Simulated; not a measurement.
A starting guess for Gd:

```xyz
2
Lattice="3.6400 0.0000 0.0000 -1.8200 3.1523 0.0000 0.0000 0.0000 5.7803" Properties=species:S:1:pos:R:3 pbc="T T T"
Gd     0.0000     2.1016     4.3352
Gd     1.8200     1.0508     1.4451
```
Starting moments (μB, in the order of the atoms Gd Gd): 7.0 7.0.

**Question.** What pressure does plane-wave PAW r²SCAN+D4 find here?

**Answer.** 0.4 GPa.

**Question.** Cell and atoms are relaxed under the start's symmetry. What changes?

**Answer.** The volume grows by 1.2 % and the energy changes by -3 meV/atom; space group P6_3/mmc. Structure at the end of this first relaxation, on a coarse k-mesh:
```xyz
2
Lattice="3.6269 0.0000 0.0000 -1.8135 3.1410 0.0000 0.0000 0.0000 5.8901" Properties=species:S:1:pos:R:3 pbc="T T T"
Gd     0.0000     2.0940     4.4176
Gd     1.8135     1.0470     1.4725
```

Symmetry was held in the r²SCAN+D4 relaxation. The runs shown start from the moments given; the last run of the workflow is ferromagnetic, chosen from 4 collinear starts compared on coarse meshes (ties went to the first, and starts can fall back to one state), not a proven ground state. Textbook magnetic order: ferromagnetic. Caveat: open 4f shells can settle in a state that is not the lowest. No Hubbard U is applied. The pairwise dispersion correction was not fitted to metals. Spin–orbit coupling is left out wherever it is not named.

Potentials: the later of the program's two PAW sets.
